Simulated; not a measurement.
With the unnamed program at the r²SCAN level (PAW), C in the trigonal phase (R-3m; C on 6c, C on 6c) relaxes to a = 2.456 Å, c = 21.916 Å. C on 6c has 3 nearest neighbours from 1.42 Å (trigonal planar); C on 6c has 3 nearest neighbours from 1.42 Å (trigonal planar).

Electronic character: no gap, with almost no states at the Fermi level (zero-gap or semimetallic).

The workflow started from a Materials Project entry (that database holds measured and hypothetical structures alike); the Crystallography Open Database files this formula in space group No. 166, but the cells were not matched. It is not the phase usual at ambient conditions (space group No. 194, 227). The r²SCAN relaxation kept the symmetry of its start; whether a distortion lowers the energy is not shown. A crystal of weakly bound layers computed without a dispersion correction: the cell and the soft elastic constants depend strongly on that.

Potentials: the later of the program's two PAW sets.
